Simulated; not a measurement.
BaO (rock salt) was relaxed and computed twice (plane waves, PAW), once with PBEsol and once with r²SCAN.

```
                                                                                                     run 1                                     run 2
-------------------------------  -------------------------------------------------------------------------  ----------------------------------------
cell                             a = 5.544 Å, b = 5.544 Å, c = 5.544 Å, α = 90.00°, β = 90.00°, γ = 90.00°  a = b = c = 5.4901 Å, α = β = γ = 90.00°
gap (eV)                                                                                              2.38                                      1.84
ΔH_f (eV/atom)                                                                                       -2.74                                     -2.56
B₀ by P(V) fit (GPa)                                                                                  75.7                                      77.5
K_Hill (GPa)                                                                                          75.8                                      77.5
G_Hill (GPa)                                                                                          37.2                                      37.4
ε∞                                                                                                    3.88                                      4.28
electron conductivity mass (mₑ)                                                                       0.50                                      0.49
Θ_D (K)                                                                                                299                                       298
```

Which run used which functional?

Run 1 is r²SCAN, run 2 is PBEsol.

All cells were relaxed under the symmetry of their starts (and spin orders); stability against distortions was not tested throughout. Scalar-relativistic: spin–orbit coupling is off unless named, which matters more the heavier the elements.

Potentials: the earlier of the program's two PAW sets. The files were generated under PBE; for other functionals the program regenerates the frozen cores, and for LDA and PBEsol the local potential too.

The program is a plane-wave DFT code.

Formation energies count from the lowest solids of the elements computed at the same level, not from gases.
